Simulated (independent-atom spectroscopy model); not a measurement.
Calculated: angle-resolved photoelectron peak ratio of a uniform film on a substrate, with effective attenuation lengths from TPP-2M inelastic mean free paths (nominal band gaps) corrected for elastic scattering by the single-scattering albedo, Dirac-Hartree-Slater cross sections, magic-angle geometry in the dipole approximation. Angles are from the surface normal. Film Ti (4.06 g/cm³) on GaN (6.15 g/cm³), photon energy 1486.7 eV, peaks Ti 2p3/2 (film) and Ga 2p3/2 (substrate).

Attenuation lengths: 1.91 nm for the film peak in the film, 0.813 nm for the substrate peak in the film and 0.707 nm in the substrate.

Task: The model is R = R∞·[1 − exp(−d/(L_f cos θ))]/exp(−d/(L_s cos θ)), with L_f and L_s the lengths of the film and substrate peaks in the film, and R∞ = 0.7452 the ratio of the two bulk signals. How thick is the film?

| emission angle (°) | film/substrate ratio |
| --- | --- |
| 0 | 0.177 |
| 10 | 0.181 |
| 20 | 0.193 |
| 30 | 0.215 |
| 40 | 0.256 |
| 45 | 0.287 |
| 50 | 0.330 |
| 55 | 0.393 |

Result: d = 0.33 nm. At normal emission 1 − exp(−d/L_f) = 0.159 and exp(−d/L_s) = 0.666, which gives R ≈ 0.177.
